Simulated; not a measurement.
In DFT-PBEsol with PAW potentials, Sn$_{3}$Ge in the tetragonal phase (P-4m2; Ge on 1a, Sn on 2g, Sn on 1c) relaxes to a = 4.472 Å, c = 6.347 Å. Ge has 4 nearest neighbours from 2.68 Å (tetrahedral); Sn on 2g has 4 nearest neighbours from 2.68 Å (tetrahedral); Sn on 1c has 4 nearest neighbours from 2.80 Å (tetrahedral). Against the elements it lies at 0.057 eV/atom, with no fitted shifts.

Electronic character: metallic (no gap). Gap from PBEsol with spin–orbit coupling: none (metallic).

The bulk modulus is 46.3 GPa. The highest mode at Γ lies at 209 cm⁻¹.

The start of the workflow was typed in or built on a structure type; neither database checked (COD, Materials Project) lists it. Its standing as an ambient phase is unchecked. The cell was relaxed with PBEsol under the symmetry of its start; of distortions, only those at the zone centre were tested. As this level gives no gap, phonon frequencies hold no LO–TO term and depend on the k-mesh and smearing (Fermi–Dirac, 0.1 eV here). The references are the lowest solids computed at this level, not always the standard phases. Spin–orbit coupling is left out wherever it is not named.

Potentials: the earlier of the program's two PAW sets. The files were generated under PBE; for other functionals the program regenerates the frozen cores, and for LDA and PBEsol the local potential too.
